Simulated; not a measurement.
Bi2Pd:
```xyz
6
Lattice="6.9506 0.0000 0.0000 0.0000 6.9506 0.0000 0.0000 0.0000 26.0000" Properties=species:S:1:pos:R:3 pbc="T T F"
Pd     0.0000     0.0000    13.0000
Pd     3.4753     3.4753    13.0000
Bi     1.0103     4.4856    13.0000
Bi     5.9403     2.4650    13.0000
Bi     4.4856     5.9403    13.0000
Bi     2.4650     1.0103    13.0000
```
The layer is periodic in x and y and isolated along z.

Relaxed with r²SCAN+D4.

**Question.** All from r²SCAN+D4 (plane waves, PAW), unless another level is named. Give the electronic character.

**Answer.** no gap, with almost no states at the Fermi level.

**Question.** And the work function?

**Answer.** 4.94 eV.

Space group P4/mbm (planar pentagonal (Cairo)-type). The layer was typed in or built on a layer type; whether it exists free-standing was not checked. It is flat by the symmetry kept. Symmetry was held in the r²SCAN+D4 relaxation; its stability against distortions is not shown here. The run is not spin-polarised. The pairwise dispersion correction was not fitted to metals. Spin–orbit coupling is left out wherever it is not named.

Potentials: the later of the program's two PAW sets.
